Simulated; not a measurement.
A starting guess for GePt:

```yaml
crystal:
  lattice:
    - [5.71900, 0.00000, 0.00000]
    - [0.00000, 3.69700, 0.00000]
    - [0.00000, 0.00000, 6.08400]
  atoms:
    - { symbol: Pt, position: [0.99950, 0.25000, 0.19080] }
    - { symbol: Pt, position: [0.50050, 0.75000, 0.69080] }
    - { symbol: Pt, position: [0.49950, 0.25000, 0.30920] }
    - { symbol: Pt, position: [0.00050, 0.75000, 0.80920] }
    - { symbol: Ge, position: [0.18500, 0.25000, 0.59000] }
    - { symbol: Ge, position: [0.31500, 0.75000, 0.09000] }
    - { symbol: Ge, position: [0.68500, 0.25000, 0.91000] }
    - { symbol: Ge, position: [0.81500, 0.75000, 0.41000] }
```

Problem. What pressure and largest force component does DFT-PBEsol with PAW potentials find here?

Solution. 1.1 GPa and 0.07 eV/Å.

Problem. Cell and atoms are relaxed under the start's symmetry. What changes?

Solution. The volume grows by 0.6 % and the energy changes by -1 meV/atom; space group Pnma. Structure at the end of this first relaxation, on a coarse k-mesh:
```yaml
crystal:
  lattice:
    - [5.74810, 0.00000, 0.00000]
    - [0.00000, 3.70173, 0.00000]
    - [0.00000, 0.00000, 6.08301]
  atoms:
    - { symbol: Pt, position: [0.99936, 0.25000, 0.19119] }
    - { symbol: Pt, position: [0.50064, 0.75000, 0.69119] }
    - { symbol: Pt, position: [0.49936, 0.25000, 0.30881] }
    - { symbol: Pt, position: [0.00064, 0.75000, 0.80881] }
    - { symbol: Ge, position: [0.18483, 0.25000, 0.58847] }
    - { symbol: Ge, position: [0.31517, 0.75000, 0.08847] }
    - { symbol: Ge, position: [0.68483, 0.25000, 0.91153] }
    - { symbol: Ge, position: [0.81517, 0.75000, 0.41153] }
```

The cell was relaxed with PBEsol under the symmetry of its start. No spin polarisation was allowed. Spin–orbit coupling is left out wherever it is not named.

Potentials: the later of the program's two PAW sets.
